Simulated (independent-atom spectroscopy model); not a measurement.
Calculated thin-foil intensities (RBEB ionisation, xraylib yields and rates) for an ideal detector. Only a fixed set of main lines is modelled (Kα, Kβ; from Sc Lℓ, Lη, Lα, Lβ1-4,6,15, Lγ1-3; from Gd Mα and Mβ, which are rough), and Siegbahn partners within 80 eV are merged at their weighted mean. Lines under 0.5 % are left out. Conditions: 100 keV beam, spectrum up to 10 keV.

Question: Every element of the compound shows at least one peak. Which elements are present, and in what ratio?

```tsv
energy (keV)	relative intensity
0.525	100.0
1.740	71.9
1.836	2.0
3.313	40.1
3.590	4.6
```

In this model the signal per atom, relative to the largest, is 0.554 for the peak at 0.525, 0.897 for the peak at 1.740, 1.00 for the peak at 3.313.

Answer: K₂Si₄O₉. Assignments: 0.525 O Kα1,2, 1.740 Si Kα1,2, 1.836 Si Kβ1,3, 3.313 K Kα1,2, 3.590 K Kβ1,3. Intensity over signal per atom gives O 100.0/0.554 ≈ 180, Si 71.9/0.897 ≈ 80, K 40.1/1.00 ≈ 40, in the ratio 9 : 4 : 2.
